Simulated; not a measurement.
Task: MgBr2 (CdI2 type, P-3m1) is relaxed with PBE (plane waves, PAW). What lattice parameters of the conventional cell result?

Result: a = 3.883 Å, c = 7.270 Å.

Task: Give the free coordinates with the occupied sites.

Result: In one choice of origin and axes:

```csv
atom,site,symmetry,x,y,z
Mg,1a,-3m.,0.0000,0.0000,0.0000
Br,2d,3m.,0.3333,0.6667,0.2073
```

Task: Is it a metal or does it have a gap at this level?

Result: A gap of 4.47 eV, direct.

The workflow started from an entry of the Crystallography Open Database (COD). Whether it is the stable phase at ambient conditions was not checked. The PBE relaxation kept the symmetry of its start; whether a distortion lowers the energy is not shown. The volume lies over 15 % above that of the usual cell of this phase: another minimum, or an error of the functional. A crystal of weakly bound layers computed without a dispersion correction: the cell and the soft elastic constants depend strongly on that. Scalar-relativistic: spin–orbit coupling is off unless named, which matters more the heavier the elements.

Potentials: the later of the program's two PAW sets.
